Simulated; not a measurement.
AuCu3-type ThP3

Computed with an electronic-structure code (plane waves, PAW, 420 eV cutoff): PBEsol, scalar-relativistic, no spin polarisation, Γ-centred 8×8×8 mesh, 0.05 eV Gaussian smearing; PAW files: the program's generated set soft_2.

```
Th P
1.0
     4.14926    0.00000    0.00000
     0.00000    4.14926    0.00000
     0.00000    0.00000    4.14926
Th P
1 3
Cartesian
  0.0000 0.0000 0.0000
  0.0000 2.0746 2.0746
  2.0746 2.0746 0.0000
  2.0746 0.0000 2.0746
```

This is a trial structure made by placing the elements on a prototype's sites, so it needn't be the stable form.

Problem. Which orbitals carry the states at the Fermi level, and how many states are there?

Solution. Within 0.1 eV of it: P 3p 66 %, Th 5f 17 %, Th 6d 9 % (shares among the projected shells). The density of states at the Fermi level is about 1.4 states/eV per cell, averaged over 0.3 eV.

Density of states (tetrahedra, averaged over 0.5 eV; states/eV per cell of 4 atoms; energy in eV from the Fermi level; projections on Löwdin-orthogonalised atomic orbitals, summed over sites):

| E | total | P 3p | Th 6d | Th 5f | P 3s | Th 6p |
| --- | --- | --- | --- | --- | --- | --- |
| -5.60 | 1.48 | 1.05 | 0.17 | 0.04 | 0.09 | 0.02 |
| -5.10 | 1.51 | 1.04 | 0.22 | 0.04 | 0.10 | 0.03 |
| -4.60 | 2.39 | 1.67 | 0.44 | 0.05 | 0.11 | 0.06 |
| -4.10 | 2.61 | 1.69 | 0.66 | 0.06 | 0.09 | 0.07 |
| -3.60 | 3.92 | 2.64 | 0.82 | 0.10 | 0.12 | 0.20 |
| -3.10 | 2.63 | 1.75 | 0.46 | 0.13 | 0.19 | 0.05 |
| -2.60 | 1.17 | 0.78 | 0.16 | 0.10 | 0.08 | 0.02 |
| -2.10 | 2.13 | 1.43 | 0.25 | 0.23 | 0.12 | 0.03 |
| -1.60 | 2.41 | 1.60 | 0.24 | 0.33 | 0.14 | 0.03 |
| -1.10 | 2.01 | 1.31 | 0.18 | 0.28 | 0.14 | 0.03 |
| -0.60 | 1.93 | 1.25 | 0.18 | 0.28 | 0.12 | 0.01 |
| -0.10 | 1.59 | 1.02 | 0.14 | 0.24 | 0.10 | 0.01 |
| 0.40 | 1.68 | 1.08 | 0.15 | 0.30 | 0.07 | 0.01 |
| 0.90 | 1.74 | 1.08 | 0.16 | 0.35 | 0.06 | 0.01 |
| 1.40 | 2.60 | 1.23 | 0.58 | 0.49 | 0.10 | 0.01 |

With 27 valence electrons in the calculation's cell and no magnetic order, the bands, two electrons each, can't all be full or empty: band theory demands a metal. (Only strong correlation, outside this picture, could make a Mott insulator of it.) A formal count (Th⁴⁺, P³⁻) falls 5 electrons a formula unit short of closing the anions' shells, so the anion bands keep holes, which fits the metal found.

These numbers lack spin–orbit coupling. Spin polarisation wasn't tried.

Time and hardware: a run of the PBEsol single point behind this (4 atoms in its input) took 3 s (wall time) on 4 threads of Arm Neoverse V2, with a peak memory of 0.4 GiB. Launch command: `dft run input.yaml --threads 4 --pin off --max-ram 4096MiB --backend cpu --events-out ev --progress --plain --runs-dir out`. The host was shared, and the program was a development build.
